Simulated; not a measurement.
FeP4 in space group C222_1 (No. 20; Fe on 4b, P on 8c, P on 8c) under volume change, the unnamed program at the LDA level (PAW), shape and atoms relaxed at each volume.

| V (Å³/atom) | E − E(relaxed) (meV/atom) | P (GPa) | gap on the k-mesh (eV) |
|---|---|---|---|
| 12.272 | … | … | … |
| 12.676 | … | … | … |
| 13.081 | 6.6 | 5.38 | 0.83 |
| 13.486 | 0.0 | 0.00 | 0.82 |
| 13.890 | 5.9 | -4.55 | 0.80 |
| 14.295 | 22.4 | -8.40 | 0.77 |
| 14.699 | 47.8 | -11.65 | 0.72 |

Task: Complete the blanks.

Result: 
- 12.272, E − E(relaxed) (meV/atom): 66.6
- 12.272, P (GPa): 19.17
- 12.272, gap on the k-mesh (eV): 0.81
- 12.676, E − E(relaxed) (meV/atom): 27.9
- 12.676, P (GPa): 11.70
- 12.676, gap on the k-mesh (eV): 0.83

Task: What does a third-order Birch–Murnaghan fit give for V₀, B₀ and B′?

Result: V₀ = 13.49 Å³/atom, B₀ = 164 GPa, B′ = 4.5.

The first step of the workflow began from a Materials Project structure, measured or hypothetical; the Crystallography Open Database files this formula in space group No. 20, but the cells were not matched. Its standing as an ambient phase is unchecked. The LDA relaxation kept the symmetry of its start; phonons on a q-mesh show no instability. The run is not spin-polarised.

Potentials: the later of the program's two PAW sets.
